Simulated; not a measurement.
BaSi$_{2}$ (space group P-3m1)

```
BaSi2
1.0
    4.03529     0.00000     0.00000
   -2.01765     3.49467     0.00000
    0.00000     0.00000     5.19902
Ba Si
1 2
Direct
  0.00000   0.00000   0.00000
  0.66667   0.33333   0.55891
  0.33333   0.66667   0.44109
```

The slice is a (1 -1 0 0) plane (indices of the conventional cell) through the point (0.333, 0.667, 0.441) (fractional), spanned by u = [110] and v = [001] in vectors of this cell: u (4.04 Å) and v (5.20 Å, at 90° to u). It covers one period; positions are fractions (u, v).

Method: PBEsol (plane waves to 420 eV, PAW, scalar-relativistic). k mesh 13×13×9. Near the nuclei the fields are pseudised (PAW); where an atom keeps semicore shells as valence, they peak there. BaSi2 was relaxed with its symmetry unable to fall. This structure of BaSi2 comes from the Materials Project and wasn't matched to a measured cell, so whether it has been observed is unchecked; the measured ambient cells at hand have space group No. 62.

Problem. Predict the map of the electron localisation function (ELF) on the slice.

Solution. 
```tsv
v \ u	0.00	0.14	0.27	0.41	0.55	0.68	0.82	0.95
0.93	x	0.61	0.70	0.41	0.35	0.61	0.71	x
0.86	0.86	0.84	0.60	0.20	0.15	0.44	0.81	0.86
0.79	0.92	0.83	0.32	0.08	0.07	0.18	0.72	0.91
0.71	0.83	0.58	0.13	0.17	0.21	0.11	0.38	0.81
0.64	0.52	0.23	0.14	0.48	0.56	0.22	0.14	0.48
0.57	0.21	0.10	0.20	0.63	0.69	0.35	0.09	0.18
0.50	0.11	0.06	0.16	0.54	0.61	0.28	0.06	0.10
0.43	0.12	0.08	0.09	0.25	0.30	0.13	0.07	0.12
0.36	0.27	0.18	0.11	0.13	0.14	0.11	0.15	0.26
0.29	0.50	0.42	0.31	0.28	0.28	0.29	0.38	0.49
0.21	0.64	0.62	0.55	0.50	0.49	0.53	0.60	0.64
0.14	0.50	0.69	0.70	0.57	0.53	0.66	0.72	0.53
0.07	x	0.53	0.75	0.58	0.52	0.71	0.70	x
0.00	x	0.42	0.74	0.54	0.48	0.69	0.64	x
```

Values: electron localisation function (ELF). Points within 0.5 Å of a nucleus are blanked (x), as the pseudised field means little there.
